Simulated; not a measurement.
YN (rock salt, space group No. 225) under volume change, r²SCAN (plane waves, PAW), scaled uniformly.

```
V (Å³/atom)  E − E(relaxed) (meV/atom)  P (GPa)  gap on the k-mesh (eV)
-----------  -------------------------  -------  ----------------------
13.347                            74.0    19.47                    0.40
13.787                            31.1    11.94                    0.47
14.227                             7.4     5.51                    0.53
14.668                             0.0     0.00                    0.58
15.108                             6.6    -4.71                    0.63
15.548                            25.2    -8.74                    0.67
15.988                            54.1   -12.20                    0.71
```

**Question.** What does a third-order Birch–Murnaghan fit give for V₀, B₀ and B′?

**Answer.** V₀ = 14.67 Å³/atom, B₀ = 169 GPa, B′ = 4.2.

**Question.** How does the gap respond to pressure near equilibrium?

**Answer.** dE_g/d ln V ≈ 1.7 eV, so dE_g/dP = −(dE_g/d ln V)/B₀ ≈ -9.9 meV/GPa (for the gap sampled on this mesh).

Space group Fm-3m (rock salt). The r²SCAN relaxation kept the symmetry of its start. The run is not spin-polarised. Scalar-relativistic: spin–orbit coupling is off unless named, which matters more the heavier the elements.

Potentials: the later of the program's two PAW sets.
